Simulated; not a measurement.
# Structure relaxation, GaCo

The start is a database structure of GaCo (Materials Project). The structure is fully relaxed (lattice and positions, P = 0) with PBEsol (plane waves to 420 eV, PAW, scalar-relativistic). The first steps use a coarse 11×11×11 k-mesh.

The start:
```yaml
crystal:
  lattice:
    - [2.84723, 0.00000, 0.00000]
    - [0.00000, 2.84723, 0.00000]
    - [0.00000, 0.00000, 2.84723]
  atoms:
    - { symbol: Ga, position: [0.50000, 0.50000, 0.50000] }
    - { symbol: Co, position: [0.00000, 0.00000, 0.00000] }
```
Spin-polarised start, with parallel moments on Co.

By how much does the energy per atom fall from start to end?

Under 0.01 eV/atom.

How does the volume per atom move from start to end?

-0.8 %, from 11.54 to 11.45 Å³/atom.

How do the shortest distances between atoms change?

The closest pairs of elements (up to four, under 3.6 Å), start → end: Co–Ga 2.47 → 2.46 Å; Ga–Ga 2.85 → 2.84 Å; Co–Co 2.85 → 2.84 Å.

What band gap does the relaxed structure have at this level?

Zero (metallic).

What does it relax into? Give the structure.


Space group Pm-3m (No. 221); a = 2.8400 Å, b = 2.8400 Å, c = 2.8400 Å, α = 90.00°, β = 90.00°, γ = 90.00°

| atom | site | symmetry | x | y | z |
|---|---|---|---|---|---|
| Ga | 1b | m-3m | 0.5000 | 0.5000 | 0.5000 |
| Co | 1a | m-3m | 0.0000 | 0.0000 | 0.0000 |

The space group stays Pm-3m (No. 221) (the run could not lower it); the end is CsCl type, with 2 atoms in the primitive cell. Final values are on a 16×16×16 k-mesh of the relaxed cell. No spin polarisation in the result: the starting moments vanished. A magnetic state may lie lower.

The run could not lose the symmetry of its start; a randomly shaken copy of 2 atoms returns to this structure.

All atoms sit on sites fixed by symmetry, so only the cell could relax.
